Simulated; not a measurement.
Input:

Input:
```yaml
crystal:
  lattice:
    - [0.0, 3.3092180501, 3.3092180501]
    - [3.3092180501, 0.0, 3.3092180501]
    - [3.3092180501, 3.3092180501, 0.0]
  atoms:
    - { symbol: Mg, position: [0.75, 0.75, 0.75] }
    - { symbol: Mg, position: [0.25, 0.25, 0.25] }
    - { symbol: H, position: [0.744356999, 0.744356999, 0.255643001] }
    - { symbol: H, position: [0.255643001, 0.255643001, 0.744356999] }
    - { symbol: H, position: [0.255643001, 0.744356999, 0.744356999] }
    - { symbol: H, position: [0.744356999, 0.255643001, 0.255643001] }
    - { symbol: H, position: [0.744356999, 0.255643001, 0.744356999] }
    - { symbol: H, position: [0.255643001, 0.744356999, 0.255643001] }
    - { symbol: Os, position: [0.0, 0.0, 0.0] }
kpoints:
  mp_grid: { grid: [7, 7, 7] }
basis: { xc_grid: 2 }
hamiltonian:
  xc: pbesol
  pseudopotentials: { kind: paw }
scf:
  occupations: { method: gaussian, width: 0.01 }
relax:
  f_tol: 0.002
  max_steps: 60
  cell: { stress_tol: 0.03 }
output: { eigenvalues: true }
```

Output (shortened):

```
Pseudopotential: Mg, paw, valence charge 10
Pseudopotential: H, paw, valence charge 1
Pseudopotential: Os, paw, valence charge 16
Functional definition: PBEsol
Crystal: 9 atoms, lattice volume = 72.478 Å³
Basis set: ecut = 420 eV, 1411 PW (Γ), exchange–correlation on 64×64×64 points (8 copies of the dense FFT grid, shifted against one another)
Bands: 30, of which v1, the nominal top of the filled ones, is band 21 counted from 1 (20 counted from 0)
Symmetry: 48 space group operations
Space group: Fm-3m (ITA 225), of the structure as read, at distance tolerance 4.2e-5 Å
k-points: 20 of 343
SCF iter   1: F=—  HF=-15172.371195 eV  |F-HF|=—  |Δ(HF+E_count)|=         —  Δρ=1.05e-2  dr2=9.58e-2  ethr=1.77e-3  ⟨swp⟩=6.0  Hψ=2561  notcnv=0
preconditioner: auto → none
SCF iter   2: F=—  HF=-15172.353700 eV  |F-HF|=—  |Δ(HF+E_count)|=   1.75e-2  Δρ=4.32e-3  dr2=1.22e-2  ethr=2.28e-4  ⟨swp⟩=2.0  Hψ=881  notcnv=0  defer=45
SCF iter   3: F=—  HF=-15172.351146 eV  |F-HF|=—  |Δ(HF+E_count)|=   2.55e-3  Δρ=5.63e-4  dr2=1.32e-4  ethr=2.89e-5  ⟨swp⟩=2.0  Hψ=842  notcnv=0  defer=48
SCF iter   4: F=—  HF=-15172.351132 eV  |F-HF|=—  |Δ(HF+E_count)|=   1.37e-5  Δρ=3.60e-5  dr2=2.36e-7  ethr=3.13e-7  ⟨swp⟩=2.0  Hψ=622  notcnv=0  defer=48
SCF iter   5: F=—  HF=-15172.351140 eV  |F-HF|=—  |Δ(HF+E_count)|=   7.51e-6  Δρ=1.02e-5  dr2=2.18e-8  ethr=5.62e-10  ⟨swp⟩=2.0  Hψ=969  notcnv=0  defer=48
SCF iter   6: F=-15172.351140 eV  HF=-15172.351140 eV  |F-HF|=9.90e-10  |Δ(HF+E_count)|=   2.54e-8  Δρ=1.42e-6  dr2=1.03e-9  ethr=5.19e-11  ⟨swp⟩=6.5  Hψ=2321  notcnv=0
SCF 1 converged in 6 iterations: F = -15172.351140 eV  dr2 = 1.03e-9
relax step   1: F+E_penalty+E_count = -15172.35113977 eV  Δ(F+E_penalty+E_count) = +0.000e0 eV  max|allowed force component| = 1.229e-3 eV/Å  Δτ_max = 0.0000 Å  P = +0.017 GPa  Ω = 72.478 Å³  (6 SCF iters, dr2 threshold 1.00e-7 eV, accepted)
Crystal: 9 atoms, lattice volume = 72.478 Å³
iter 1 solved again at ethr=4.69e-8 eV; its pass at ethr=3.10e-3 eV (dr2=1.97e-5 eV) is discarded
SCF iter   1: F=—  HF=-15172.351132 eV  |F-HF|=—  |Δ(HF+E_count)|=         —  Δρ=1.81e-6  dr2=2.14e-9  ethr=4.69e-8  ⟨swp⟩=3.6  Hψ=4120  notcnv=0
preconditioner: auto → none
SCF iter   2: F=—  HF=-15172.351140 eV  |F-HF|=—  |Δ(HF+E_count)|=   7.46e-6  Δρ=7.18e-7  dr2=1.51e-10  ethr=5.09e-12  ⟨swp⟩=3.0  Hψ=1177  notcnv=0
iter 3 did not close the SCF: its close was put off for the readings that it lacked (scf_convergence_deferred on its scf_iter line)
SCF iter   3: F=-15172.351140 eV  HF=-15172.351140 eV  |F-HF|=2.00e-11  |Δ(HF+E_count)|=  7.64e-11  Δρ=3.09e-7  dr2=2.38e-11  ethr=1.00e-12  ⟨swp⟩=2.0  Hψ=843  notcnv=0
iter 4 did not close the SCF: its close was put off for the readings that it lacked (scf_convergence_deferred on its scf_iter line)
SCF iter   4: F=-15172.351140 eV  HF=-15172.351140 eV  |F-HF|=3.64e-12  |Δ(HF+E_count)|=  1.46e-11  Δρ=4.58e-8  dr2=6.80e-13  ethr=1.00e-12  ⟨swp⟩=1.0  Hψ=600  notcnv=0
iter 5 did not close the SCF: its close was put off for the readings that it lacked (scf_convergence_deferred on its scf_iter line)
SCF iter   5: F=-15172.351140 eV  HF=-15172.351140 eV  |F-HF|=3.64e-12  |Δ(HF+E_count)|=  7.28e-12  Δρ=4.97e-9  dr2=1.41e-14  ethr=1.00e-12  ⟨swp⟩=1.0  Hψ=600  notcnv=0
iter 6 did not close the SCF: its close was put off for the readings that it lacked (scf_convergence_deferred on its scf_iter line)
SCF iter   6: F=-15172.351140 eV  HF=-15172.351140 eV  |F-HF|=3.64e-12  |Δ(HF+E_count)|=  5.46e-12  Δρ=9.54e-10  dr2=5.13e-16  ethr=1.00e-12  ⟨swp⟩=1.0  Hψ=600  notcnv=0
SCF iter   7: F=-15172.351140 eV  HF=-15172.351140 eV  |F-HF|=9.09e-12  |Δ(HF+E_count)|=  1.82e-12  Δρ=1.82e-10  dr2=8.09e-18  ethr=1.00e-12  ⟨swp⟩=1.0  Hψ=1280  notcnv=0
SCF 2 converged in 7 iterations: F = -15172.351140 eV  dr2 = 8.09e-18
relax step   2: F+E_penalty+E_count = -15172.35113977 eV  Δ(F+E_penalty+E_count) = -5.821e-10 eV  max|allowed force component| = 1.234e-3 eV/Å  Δτ_max = 0.0000 Å  P = +0.017 GPa  Ω = 72.478 Å³  stress off target by 1.73e-2 GPa  SCF on the basis re-selected at …
basis re-selected at this cell: Δ(F+E_penalty+E_count) = -5.821e-10 eV, ΔP = +0.000 GPa vs the last step
the relaxation is at rest under the 48 symmetry operations that the run kept from its start: a minimum is not shown …
SCF converged after 7 iterations
Stability not checked: this state was not tested for a lower state beside it, because too few of the mixer's solves of this state at the end of the SCF gave a …
Free energy (F): -15172.351140 eV
Harris-Foulkes:  -15172.351140 eV  (|F-HF|=9.09e-12)
Internal energy: -15172.351140 eV  (E = F + TS)
E sigma→0 (E₀):  -15172.351140 eV
Fermi energy:    8.874085 eV
--- Per-component energies (eV) ---
  E_band       = -957.934290
  E_kinetic    = 798.755094
  E_local      = -4823.529278  (includes V_loc(G=0)·N_el)
  E_nonlocal   = 201.350036
  E_hartree    = 1783.968984
  E_xc         = -378.733258
  E_vxc        = -431.420581  (∫ρ·V_xc dr)
  E_paw        = -9446.226744  (= ΣΔE_a)
  E_vpaw       = -271.020895  (= ΣTr[D̂ρ^β])
  E_aug_tail   = -0.006635  (compensation charges beyond the density's cutoff)
  E_ewald      = -3308.294997
  E_core_change = 0.365658  (= ΣΔE_core)
  E_smearing   =  0.000000  (= −TS)
  E_closure    =  0.000000  (closes the sum)
  Σ components = -15172.351140   (vs F -15172.351140, Δ=0.00e0)
  [band-id]    e_kinetic+e_local+e_nonlocal+2·e_hartree+e_vxc+e_vpaw+e_augmentation_tail = -957.934290   (vs E_band -957.934290, Δ=-1.33e-7)
--- Forces (eV/Å), atoms counted from 1 ---
  atom   1  Mg     0.00000000     0.00000000     0.00000000
  atom   2  Mg     0.00000000     0.00000000     0.00000000
  atom   3  H      0.00000000     0.00000000    -0.00123432
  atom   4  H      0.00000000     0.00000000     0.00123432
  atom   5  H     -0.00123432     0.00000000     0.00000000
  atom   6  H      0.00123432     0.00000000     0.00000000
  atom   7  H      0.00000000    -0.00123432     0.00000000
  atom   8  H      0.00000000     0.00123432     0.00000000
  atom   9  Os     0.00000000     0.00000000     0.00000000
  max |Σ_I F_I| component: 6.14e-19 eV/Å
--- Stress (GPa, compression-positive) ---
        0.017272       0.000000       0.000000
        0.000000       0.017272       0.000000
        0.000000       0.000000       0.017272
  P = ⅓ Tr σ = 0.0173 GPa (0.173 kbar)
--- Band table (eV; the first three rows and the last of 20) ---
  k-point 0: bands = ["-76.4777", "-66.5856", "-66.5839", "-36.0077", "-36.0077", "-36.0077", "-33.5329", "-33.5329", "-33.5329", "-33.5222", "-33.5222", "-33.5222", "-1.5848", "3.3281", "3.3281", "5.8971", "5.8971", "5.8971", "6.1273", "6.1273", "6.1273", …
  k-point 1: bands = ["-76.4777", "-66.5856", "-66.5840", "-36.0079", "-36.0078", "-36.0078", "-33.5324", "-33.5324", "-33.5321", "-33.5232", "-33.5227", "-33.5227", "-1.3732", "3.2204", "3.2204", "4.8961", "5.8257", "5.8257", "6.4398", "6.4631", "6.4631", …
  k-point 2: bands = ["-76.4777", "-66.5853", "-66.5843", "-36.0084", "-36.0081", "-36.0081", "-33.5309", "-33.5309", "-33.5303", "-33.5253", "-33.5241", "-33.5241", "-0.7578", "3.0027", "3.0027", "3.3706", "6.0035", "6.0035", "6.4913", "6.8289", "6.8289", …
  k-point 19: bands = ["-76.4776", "-66.5848", "-66.5848", "-36.0091", "-36.0087", "-36.0085", "-33.5346", "-33.5321", "-33.5282", "-33.5261", "-33.5225", "-33.5218", "1.1880", "1.4560", "3.1294", "3.3048", "3.8477", "5.5359", "6.5446", "6.8757", "7.2348", …
--- Relaxed structure (1 steps of the walk, 1 accepted, 1 SCFs on fresh bases) ---
  F+E_penalty+E_count = -15172.35113977 eV   max|allowed force component| = 1.234e-3 eV/Å   (the final SCF, on the basis selected at the relaxed cell)
  cell:  # Å, volume = 72.4780 Å³
    - [0.0, 3.3092180501, 3.3092180501]
    - [3.3092180501, 0.0, 3.3092180501]
    - [3.3092180501, 3.3092180501, 0.0]
  atoms:
    - { symbol: Mg, position: [0.75, 0.75, 0.75] }
    - { symbol: Mg, position: [0.24999999999999997, 0.24999999999999997, 0.24999999999999997] }
    - { symbol: H, position: [0.7443569989999999, 0.7443569989999999, 0.25564300100000004] }
    - { symbol: H, position: [0.255643001, 0.255643001, 0.7443569989999999] }
    - { symbol: H, position: [0.25564300100000004, 0.7443569989999999, 0.7443569989999999] }
    - { symbol: H, position: [0.7443569989999999, 0.255643001, 0.255643001] }
    - { symbol: H, position: [0.7443569989999999, 0.25564300100000004, 0.7443569989999999] }
    - { symbol: H, position: [0.255643001, 0.7443569989999999, 0.255643001] }
    - { symbol: Os, position: [0.0, 0.0, 0.0] }
```

Cost: very roughly 5 core-seconds on shared cores.

The first step of the workflow began from a Materials Project structure, measured or hypothetical; the Crystallography Open Database copy checked does not list it. Its standing as an ambient phase is unchecked. Symmetry was held in the PBEsol relaxation; whether a distortion lowers the energy is not shown. The run is not spin-polarised. Spin–orbit coupling is left out wherever it is not named.

Potentials: the later of the program's two PAW sets.

The program is a plane-wave DFT code.
